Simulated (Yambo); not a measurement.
Yambo run on Ga2AsP (space group R3m, No. 160). The wavefunctions are PBE (stringent potentials; pw.x of Quantum ESPRESSO, ONCV potentials, without SOC) ones on a 4×4×4 mesh (35 occupied bands); a = b = c = 6.7943 Å, α = β = γ = 33.58°.

Yambo input:

```
rim_cut
HF_and_locXC
RandQpts= 1000000
RandGvec= 1 Ry
EXXRLvcs= 114 Ry
VXCRLvcs= 456 Ry
% QPkrange
 1 | 1 | 35 | 36 |
 3 | 3 | 35 | 36 |
 7 | 7 | 35 | 36 |
 13 | 13 | 35 | 36 |
%
```

k points by index: 1 = Γ, 3 = L, 7 = F, 13 = Z.

Resulting energies as the program prints them:

```
#    K-point    Band    Eo [eV]    Ehf [eV]    Vxc [eV]    Vnlxc [eV]
#
    1    35    0.000000    -1.691388    -14.10348    -15.79487
    1    36    1.017375    5.088528    -12.92900    -8.857847
    3    35    -1.893807    -4.293493    -12.91656    -15.31624
    3    36    2.012248    6.060974    -10.66117    -6.612448
    7    35    -1.181565    -3.303887    -13.20659    -15.32891
    7    36    1.202632    5.018413    -12.22776    -8.411983
    13    35    -0.451200    -2.279931    -13.89736    -15.72609
    13    36    1.466765    5.654415    -11.87101    -7.683358
```
Exchange alone, without screening.

Geometry relaxed with PBEsol.

The structure is a Materials Project entry; no match was found in the copy of COD used, and its stability was not checked.
